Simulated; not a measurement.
hypothetical SiC (space group Pnma)

```xyz
8
Lattice="5.8755 0.0000 0.0000 0.0000 3.1408 0.0000 0.0000 0.0000 5.1969" Properties=species:S:1:pos:R:3 pbc="T T T"
Si     3.8725     2.3556     4.7029
Si     4.9407     0.7852     2.1044
Si     2.0030     0.7852     0.4941
Si     0.9347     2.3556     3.0925
C      1.9189     2.3556     4.6472
C      1.0189     0.7852     2.0487
C      3.9566     0.7852     0.5497
C      4.8566     2.3556     3.1482
```

The volume is varied about the relaxed value V₀ at fixed cell shape. The atoms relax within the cell's symmetry.

Method: PBE (plane waves to 420 eV, PAW, scalar-relativistic). k mesh 6×11×7 (Γ-centred), Fermi-Dirac smearing 0.05 eV. E stands for the smeared free energy. Stress and pressure are positive under compression. With the shape held, the modulus is that of even scaling; a crystal free to change shape is softer. SiC was placed on the given prototype; in this space group it isn't among the measured cells at hand, so it is a hypothetical phase, unless it forms under other conditions; the measured ambient cells at hand have space group No. 186 or 216. SiC was relaxed with its symmetry unable to fall. The zero of ΔE is the relaxed starting cell.

```csv
V (Å³/atom),ΔE (meV/atom)
10.789,78.0
11.089,42.0
11.388,17.9
11.688,withheld
11.988,0.0
12.288,4.0
12.587,15.2
12.887,32.8
13.187,56.1
```

Task: Fit a third-order Birch-Murnaghan form (E₀, V₀, B₀, B₀′ free) to the given rows and predict ΔE at V = 11.688.

Result: Least squares on the 8 given rows: ΔE = E₀ + (9V₀B₀/16)·y²·[2 + (B₀′ − 4)y], y = (V₀/V)^(2/3) − 1, with V₀ = 11.988 Å³/atom, B₀ = 175.3 GPa (160.2 GPa = 1 eV/Å³; the term in eV is multiplied by 1000), B₀′ = 3.94, E₀ = 0.05 meV/atom; root-mean-square residual 0.03 meV/atom. At 11.688 the fit gives 4.3 meV/atom; the calculation gives 4.3 meV/atom, the same to the digits shown. For the pressure the fit gives 4.7 GPa against the computed 4.7 GPa.

(A scan under strain: stresses follow from slopes of the energy per volume, elastic moduli from its curvatures.)
